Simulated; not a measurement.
## Zone-centre phonons of SnO: input and output

Method: DFT PBE0, scalar-relativistic, plane waves, PAW.

Launched with:
```bash
dft run input.yaml --threads 4 --pin off --max-ram 12288MiB --backend cpu --events-out ev --progress --plain --runs-dir out
```

Input (bare energies are in eV):
```yaml
crystal:
  lattice:
    - [0.0, 2.7166, 2.7166]
    - [2.7166, 0.0, 2.7166]
    - [2.7166, 2.7166, 0.0]
  atoms:
    - { symbol: Sn, position: [0.0, 0.0, 0.0] }
    - { symbol: O, position: [0.25, 0.25, 0.25] }
basis:
  ecutwfc: 420
kpoints:
  mp_grid: { grid: [10, 10, 10] }
hamiltonian:
  xc: pbe0
scf:
  occupations: { method: fermi_dirac, width: 0.15 }
output:
  eigenvalues: true
phonons:
  method: fd
  eigenvectors: true
  amplitude: 0.01
  supercell: [1, 1, 1]
```

The end of the output:
```
--- Phonons: 2 displaced members + reference (amplitude 0.01 Å, Σ member SCF iterations 41) ---
  symmetry images taken by strict's conditions (phonons.symmetry_images: auto; settled by no image being taken that strict refuses)
  ASR residual: 4.809e-5 → 0.000e0 eV/Å²; symmetrization residual: 3.328e-5 eV/Å²
  largest component of a force at the reference: 5.9e-16 eV/Å
  ASR residual per site (eV/Å²): 3.04e-5 4.81e-5
  Γ frequencies (cm⁻¹): 0.00 0.00 0.00 143.78 143.78 143.78
  density of states and harmonic sums: on the 20×20×20 q-mesh, interpolated from the force constants of a 1×1×1 supercell (no non-analytic term)
  largest difference from the sums on the solved wave vectors: F 7.45e-1 eV, S 1.00e-3 and C_V 2.58e-4 eV/K
  zero-point energy: 0.033297 eV/cell skipped modes (ω ≤ 0): 3   left out of the sums: 6.25e-5 of the cell's modes: C_V's classical limit lies that fraction below 3 k_B per atom; for a crystal, a wire or a layer, F and S can be off by ...
```

Time: 2.6 min on 4 threads of Arm Neoverse V1 (shared host), peak memory 4.6 GiB.

The cell is the ideal cubic zincblende prototype; this isn't the usual structure of the compound. In a metal, frequencies and elastic constants depend on the k mesh and the smearing, soft modes and shear constants most. Spin–orbit coupling is left out, which matters for heavy elements. 